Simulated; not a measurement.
**What a change of settings does to a run on EuHg**

Structure from Materials Project entry mp-11375 (possibly hypothetical), not relaxed further. The listed cell was then made from it by scaling, straining or moving an atom.

First run: DFT, r2SCAN, all-electron PAW with datasets made for the crystal, scalar-relativistic.

Command: `dft run input.yaml --threads 1 --pin off --max-ram 3072MiB --backend cpu --events-out ev --progress --plain --runs-dir out` The run took 100 s on 1 thread of Arm Neoverse V1, on a shared host, peak memory 1.2 GiB.

```yaml
crystal:
  lattice:
    - [3.9468906982, 0.0, 0.0]
    - [0.0, 3.9468906982, 0.0]
    - [0.0, 0.0, 3.9468906982]
  atoms:
    - { symbol: Eu, position: [0.0, 0.0, 0.0], spin: 7.0 }
    - { symbol: Hg, position: [0.5, 0.5, 0.5] }
magnetization:
  spin_polarized: true
kpoints:
  mp_grid: { grid: [10, 10, 10] }
scf:
  occupations: { method: fermi_dirac, width: 0.08 }
hamiltonian:
  xc: r2scan
  pseudopotentials: { kind: all_electron, datasets: crystal }
output:
  forces: true
  stress: true
  eigenvalues: true
  efg: { contact_densities: true }
```

Result: converged; pressure -2.10 GPa; moment 7.12 μB; 17 SCF iterations.

Where the f shell is localised, expect the real compound to differ from this run without U.

Spin–orbit coupling is left out, though it moves levels of the heavy atoms by tenths of an eV or more.

The input is then changed:

```diff
@@ -21,3 +21,5 @@
   eigenvalues: true
   efg: { contact_densities: true }
+basis:
+  xc_grid: 2
```

What does the second run give?

It converged; energy at zero smearing 0.0 meV/atom from the first run; pressure -2.10 GPa; moment 7.12 μB; 17 SCF iterations.

The results part of its log:

```
SCF 1 converged in 17 iterations: F = -828999.200284 eV  dr2 = 1.81e-9
  Residual-converged pass: ⟨swp⟩=3.1  Hψ=4862  notcnv=0  max |occ|·‖R‖ = 5.2e-6 eV (tolerance 5.3e-6 eV)  dr2=1.83e-9  dr2_τ=8.65e-13  dr2_m=1.00e-10  dr2_onsite=1.78e-8  max |Δocc| = 1.3e-9
  greatest PAW one-centre occupation: 1.021 electrons in one spin orbital (limit 2), on the Hg atom at site 1 (counted from 0), in its partial waves of l = 0
this state was not tested for a lower state beside it, because the mixer in use, unlike msr1, does not test its closes by its own steps (another_mixer; see scf.mixing.algorithm and scf.lower_state_search)
SCF converged after 17 iterations
Magnetization: 7.1191 μB (22.0596 up, 14.9404 down)
Absolute magnetization: 7.1294 μB (∫|ρ↑−ρ↓|)
Spin contamination: -0.0030 ħ² per cell (⟨S²⟩ above its minimum at these occupations)
Per-site moments (μB) at R_I (Å): [(6.902052156447207, 1.4099693893732013), (0.025521838336002484, 1.4099693893732013)]
Free energy (F): -828999.200284 eV
Harris-Foulkes:  -828999.200284 eV  (|F-HF|=3.73e-9)
Internal energy: -828999.159862 eV  (E = F + TS)
E sigma→0 (E₀):  -828999.180073 eV
Entropy (-TS):   -0.040421 eV (-20.211 meV/atom)
Past the cutoff: the bands carry plane waves up to 2.50 times it, of which those up to 1.5 times it add -0.002346 eV an atom, each by itself; the spheres take 0.001466 eV an atom off the energy for waves past 2.50 times it
Past the cutoffs: a stress includes 0.0080 GPa for waves and charges beyond them, in addition to the slope of what the spheres take
In the spheres:  the bands' charges fall short by 2.7e-6 e at most (sound up to 1e-3)
Fermi energy:    14.517952 eV
--- Per-component energies (eV) ---
  The terms above E_closure are by the made datasets' own strengths, without shells solved beside the bands.
--- Forces (eV/Å), atoms counted from 1 ---
  atom   1  Eu    -0.00000000     0.00000000     0.00000000
  atom   2  Hg    -0.00000000     0.00000000    -0.00000000
  max |Σ_I F_I| component: 1.57e-28 eV/Å
--- Stress (GPa, compression-positive) ---
       -2.102080       0.000000       0.000000
        0.000000      -2.102080       0.000000
        0.000000       0.000000      -2.102080
  P = ⅓ Tr σ = -2.1021 GPa (-21.021 kbar)
--- PAW observables at the nuclei: V_zz in 10²¹ V/m², potentials from the cell's mean, atoms counted from 1 ---
  atom   1  Eu V_zz =    -0.000000   η = 0.0000   by run symmetry: forbidden
            electrostatic potential = -11498.222139 V   contact ρ = 3669914.839851 e/Å³   contact ρ_s (e/Å³): all electrons +24.766065, valence +70.119161
  atom   2  Hg V_zz =    +0.000000   η = 0.0000   by run symmetry: forbidden
            electrostatic potential = -16791.939037 V   contact ρ = 14091089.611276 e/Å³   contact ρ_s (e/Å³): all electrons -12.455076, valence -12.387248
--- Band table (eV; the first three rows and the last of 112) ---
  k-point 0 ↑: bands = ["-103.1699", "-50.9644", "-50.9644", "-50.9644", "-28.3654", "-6.5039", "-6.5039", "-6.5039", "6.7620", "6.7620", "7.1352", "7.1352", "7.1352", "7.1413", "13.9894", "13.9894", "13.9894", "14.0167", "14.0167", "14.0167", "14.0539", "15.4185", "15.4185", "18.9092", "18.9092"]
  k-point 1 ↑: bands = ["-103.1699", "-50.9645", "-50.9644", "-50.9644", "-28.3644", "-6.5264", "-6.5023", "-6.5023", "6.7693", "6.7954", "7.1278", "7.1278", "7.1378", "7.2695", "13.9737", "13.9957", "13.9957", "14.0156", "14.0208", "14.0208", "14.0551", "15.3079", "15.4204", "18.0803", "18.0803"]
  k-point 2 ↑: bands = ["-103.1699", "-50.9648", "-50.9644", "-50.9644", "-28.3620", "-6.5847", "-6.4981", "-6.4981", "6.7883", "6.8754", "7.1087", "7.1087", "7.1447", "7.6531", "13.9111", "14.0125", "14.0125", "14.0125", "14.0328", "14.0328", "14.0581", "14.6909", "15.4255", "17.2900", "17.2900"]
  k-point 55 ↓: bands = ["-103.1680", "-50.9660", "-50.9660", "-50.9660", "-24.6275", "-4.0880", "-4.0880", "-4.0880", "6.9845", "6.9845", "6.9845", "7.4091", "7.4091", "11.8973", "13.5304", "13.5304", "13.5304", "20.0038", "20.0038", "20.0038", "20.4972", "20.4972", "20.4972", "20.6702", "21.5174"]
```
